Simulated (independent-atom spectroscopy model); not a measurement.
Simulated ion backscattering from a thin film (Rutherford cross sections with L'Ecuyer screening, mean atomic weights, no energy loss or resonances); ideal resolution, and atoms about as light as the ion give no peak. Conditions: 3 MeV ⁷Li ions, scattering angle 170°.

Task: Which composition gives this spectrum?

```tsv
energy (keV)	relative intensity
1089	5.0
2462	100.0
```

In this model the signal per atom, relative to the largest, is 0.0503 for the peak at 1089, 1.00 for the peak at 2462.

A. PrSi₂
B. PrSi
C. Pr₃Si₂
D. Pr₂Si₃

Result: B. Assignments: 1089 Si, 2462 Pr. Intensity over signal per atom gives Si 5.0/0.0503 ≈ 100, Pr 100.0/1.00 ≈ 100, in the ratio 1 : 1.
